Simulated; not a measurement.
Property card for MoPt₂

MoPt₂:
```cif
data_MoPt2
_chemical_formula_sum 'Mo1 Pt2'
_space_group_name_H-M_alt 'P 1'
_space_group_IT_number 1
_cell_length_a 4.83274
_cell_length_b 4.83274
_cell_length_c 4.83274
_cell_angle_alpha 146.588
_cell_angle_beta 131.436
_cell_angle_gamma 60.230
loop_
_space_group_symop_operation_xyz
  'x, y, z'
loop_
_atom_site_label
_atom_site_type_symbol
_atom_site_fract_x
_atom_site_fract_y
_atom_site_fract_z
_atom_site_occupancy
Mo1 Mo 0.00000 0.00000 0.00000 1
Pt1 Pt 0.66318 0.66318 0.00000 1
Pt2 Pt 0.33682 0.33682 0.00000 1
```

Space group Immm (No. 71); conventional cell a = 2.778 Å, b = 3.975 Å, c = 8.361 Å, α = β = γ = 90.00°.

Method: DFT-PBE with PAW potentials. The cell and atoms are relaxed at this level. Other levels are named where they apply.

**Cell and energy**

| Item | Value |
|---|---|
| Volume per atom | 15.39 Å³ |
| Density | 17.49 g/cm³ |
| Formation energy from the elements (no fitted shifts) | -0.38 eV/atom |

**Electronic structure**

| Item | Result |
|---|---|
| Electronic character | metallic (no gap) |
| Density of states at the Fermi level | 0.65 states/eV per atom (mean over ±0.08 eV) |
| Gap with spin–orbit coupling | none (metallic) |

**Mechanics**

| Item | Result |
|---|---|
| Bulk modulus (Birch–Murnaghan fit) | 271 GPa |
| Pressure derivative B′ | 5.1 |

**Phonons**

| Quantity | Result |
|---|---|
| Highest zone-centre frequency | 175 cm⁻¹ |
| Zone-centre stability | no imaginary mode at Γ |

**Charges**

| Property | Result |
|---|---|
| Bader charges | Mo +1.01, Pt -0.51 e |

The workflow started from a Materials Project entry (that database holds measured and hypothetical structures alike); the Crystallography Open Database files this formula in space group No. 71, but the cells were not matched. Whether it is the stable phase at ambient conditions was not checked. The PBE relaxation kept the symmetry of its start. No spin polarisation was allowed. As this level gives no gap, phonon frequencies hold no LO–TO term and depend on the k-mesh and smearing (Fermi–Dirac, 0.1 eV here). Axis ratios of metals converge slowly with the k-mesh, so a and c are less sure than the volume. The references are the lowest solids computed at this level, not always the standard phases. Scalar-relativistic: spin–orbit coupling is off unless named, which matters more the heavier the elements.

Potentials: the later of the program's two PAW sets.
